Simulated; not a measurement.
With PBEsol in a plane-wave PAW code, AlSi3C3N in the trigonal phase (P3m1; Pearson symbol hP8) relaxes to a = 3.107 Å, c = 10.069 Å. Si on 1c has 4 nearest neighbours from 1.84 Å (tetrahedral); C on 1c has 4 nearest neighbours from 1.84 Å (tetrahedral). Against the elements it lies at -0.25 eV/atom, with no fitted shifts.

Electronic character: metallic (no gap).

The bulk modulus is 187 GPa. The highest mode at Γ lies at 926 cm⁻¹.

The start of the workflow was typed in or built on a structure type; neither database checked (COD, Materials Project) lists it. Its standing as an ambient phase is unchecked. Symmetry was held in the PBEsol relaxation; its stability against distortions is not shown here. As this level gives no gap, phonon frequencies hold no LO–TO term and depend on the k-mesh and smearing (Fermi–Dirac, 0.1 eV here). The references are the lowest solids computed at this level, not always the standard phases (solids in place of the gases).

Potentials: the earlier of the program's two PAW sets. The files were generated under PBE; for other functionals the program regenerates the frozen cores, and for LDA and PBEsol the local potential too.
